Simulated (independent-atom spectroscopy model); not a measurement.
Calculated: angle-resolved photoelectron peak ratio of a uniform film on a substrate, with effective attenuation lengths from TPP-2M inelastic mean free paths (nominal band gaps) corrected for elastic scattering by the single-scattering albedo, Dirac-Hartree-Slater cross sections, magic-angle geometry in the dipole approximation. Angles are from the surface normal. Film Co (8.7 g/cm³) on Si (2.33 g/cm³), photon energy 1253.6 eV, peaks Co 2p3/2 (film) and Si 2s (substrate).

Attenuation lengths: 0.659 nm for the film peak in the film, 1.33 nm for the substrate peak in the film and 2.33 nm in the substrate.

Question: The model is R = R∞·[1 − exp(−d/(L_f cos θ))]/exp(−d/(L_s cos θ)), with L_f and L_s the lengths of the film and substrate peaks in the film, and R∞ = 6.925 the ratio of the two bulk signals. How thick is the film?

| emission angle (°) | film/substrate ratio |
| --- | --- |
| 0 | 11.3 |
| 10 | 11.6 |
| 20 | 12.2 |
| 30 | 13.5 |
| 40 | 15.8 |
| 45 | 17.5 |
| 50 | 20.0 |
| 55 | 23.6 |

Answer: d = 0.99 nm. At normal emission 1 − exp(−d/L_f) = 0.777 and exp(−d/L_s) = 0.474, which gives R ≈ 11.3.
